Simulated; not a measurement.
An input:

Input:
```yaml
crystal:
  lattice:
    - [2.785933066, 1.6084592056, 3.9389541019]
    - [-2.785933066, 1.6084592056, 3.9389541019]
    - [0.0, -3.2169184112, 3.9389541019]
  atoms:
    - { symbol: Y, position: [0.6293861228, 0.6293861228, 0.6293861228] }
    - { symbol: Y, position: [0.3706138772, 0.3706138772, 0.3706138772] }
    - { symbol: Ge, position: [0.0, 0.0, 0.0] }
    - { symbol: Rh, position: [0.0, 0.0, 0.5] }
    - { symbol: Rh, position: [0.5, 0.0, 0.0] }
    - { symbol: Rh, position: [0.0, 0.5, 0.0] }
kpoints:
  mp_grid: { grid: [9, 9, 9] }
hamiltonian:
  xc: r2scan
  pseudopotentials: { kind: paw }
scf:
  occupations: { method: gaussian, width: 0.05 }
relax:
  f_tol: 0.01
  max_steps: 60
  cell: { stress_tol: 0.015 }
output: { eigenvalues: true }
```

How many symmetry operations and irreducible k-points will the run report?

12 operations, 85 of 729 k-points.

With a cutoff of 500 eV, how many plane waves at Γ?

2721.

It took around 120 core-seconds (rough) on shared server cores.

Space group R-3m. The workflow started from a Materials Project entry (that database holds measured and hypothetical structures alike); the Crystallography Open Database copy checked does not list it. Its standing as an ambient phase is unchecked. Symmetry was held in the r²SCAN relaxation; its stability against distortions is not shown here. The run is not spin-polarised.

Potentials: the later of the program's two PAW sets.

The program is a plane-wave DFT code.
